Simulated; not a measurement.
Ba$_{3}$ZnN$_{2}$O:
```yaml
crystal:
  lattice:
    - [4.10737, 0.00000, 0.00000]
    - [0.00000, 4.10737, 0.00000]
    - [0.00000, 0.00000, 9.16674]
  atoms:
    - { symbol: Ba, position: [0.00000, 0.00000, 0.21817] }
    - { symbol: Ba, position: [0.00000, 0.00000, 0.78183] }
    - { symbol: Ba, position: [0.50000, 0.50000, 0.50000] }
    - { symbol: Zn, position: [0.50000, 0.50000, 0.00000] }
    - { symbol: N, position: [0.50000, 0.50000, 0.80108] }
    - { symbol: N, position: [0.50000, 0.50000, 0.19892] }
    - { symbol: O, position: [0.00000, 0.00000, 0.50000] }
```

Relaxed with r²SCAN.

**Question.** Give charges and volumes of the independent atoms from Bader basins, r²SCAN in a plane-wave PAW code.

**Answer.** 

```json
[
 {"atom": "Ba1", "Bader charge (e)": "+1.39", "Bader volume (Å³)": "26.3"},
 {"atom": "Ba3", "Bader charge (e)": "+1.46", "Bader volume (Å³)": "26.1"},
 {"atom": "Zn4", "Bader charge (e)": "+0.52", "Bader volume (Å³)": "20.2"},
 {"atom": "N5", "Bader charge (e)": "-1.65", "Bader volume (Å³)": "18.9"},
 {"atom": "O7", "Bader charge (e)": "-1.46", "Bader volume (Å³)": "18.0"}
]
```

Space group P4/mmm. The workflow started from a Materials Project entry (that database holds measured and hypothetical structures alike); the Crystallography Open Database copy checked does not list it. Whether it is the stable phase at ambient conditions was not checked. The r²SCAN relaxation kept the symmetry of its start; its stability against distortions is not shown here. Spin–orbit coupling is left out wherever it is not named.

Potentials: the later of the program's two PAW sets.
